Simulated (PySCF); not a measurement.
A molecule has these computed properties:

- mean static polarisability (r2SCAN/def2-TZVPD, PySCF; gas phase, geometry PBE0-D3(BJ)/def2-TZVP) = 53.3 bohr³
- dipole moment (r2SCAN/def2-TZVPD, PySCF; gas phase, geometry PBE0-D3(BJ)/def2-TZVP) = 4.14 D
- dipole moment (M06-2X/def2-TZVPD, PySCF; gas phase, geometry B3LYP-D3(BJ)/def2-TZVP) = 4.54 D
- mean static polarisability (M06-2X/def2-TZVPD, PySCF; gas phase, geometry B3LYP-D3(BJ)/def2-TZVP) = 51.7 bohr³
- dipole moment (B3LYP/def2-TZVPD, PySCF; gas phase, geometry PBE0-D3(BJ)/def2-TZVP) = 4.26 D
- mean static polarisability (B3LYP/def2-TZVPD, PySCF; gas phase, geometry PBE0-D3(BJ)/def2-TZVP) = 55.0 bohr³
- mean static polarisability (B3LYP/def2-TZVPD, PySCF; gas phase, geometry B3LYP-D3(BJ)/def2-TZVP) = 59.5 bohr³
- mean static polarisability (PBE/def2-TZVPD, PySCF; gas phase, geometry PBE0-D3(BJ)/def2-TZVP) = 50.0 bohr³
- dipole moment (B3LYP/def2-TZVPD, PySCF; gas phase, geometry B3LYP-D3(BJ)/def2-TZVP) = 4.31 D

Identify it.
A. CH2O (SMILES C=O)
B. FIn cation (SMILES [F][In], charge +1, multiplicity 2)
C. FIn (SMILES [F][In])
D. InO (SMILES [O]=[In], multiplicity 2)

D, InO (SMILES [O]=[In], multiplicity 2). The others differ: FIn cation (SMILES [F][In], charge +1, multiplicity 2) has mean static polarisability 27.0 bohr³ (r2SCAN/def2-TZVPD, PySCF; gas phase, geometry B3LYP-D3(BJ)/def2-TZVP) and mean static polarisability 26.8 bohr³ (PBE/def2-TZVPD, PySCF; gas phase, geometry B3LYP-D3(BJ)/def2-TZVP); CH2O (SMILES C=O) has mean static polarisability 17.4 bohr³ (M06-2X/def2-TZVPD, PySCF; gas phase, geometry PBE0-D3(BJ)/def2-TZVPD) and dipole moment 2.44 D (M06-2X/def2-TZVPD, PySCF; gas phase, geometry PBE0-D3(BJ)/def2-TZVPD); FIn (SMILES [F][In]) has dipole moment 3.12 D (r2SCAN/def2-TZVPD, PySCF; gas phase, geometry r2SCAN-D4/def2-TZVP) and mean static polarisability 41.0 bohr³ (r2SCAN/def2-TZVPD, PySCF; gas phase, geometry r2SCAN-D4/def2-TZVP).
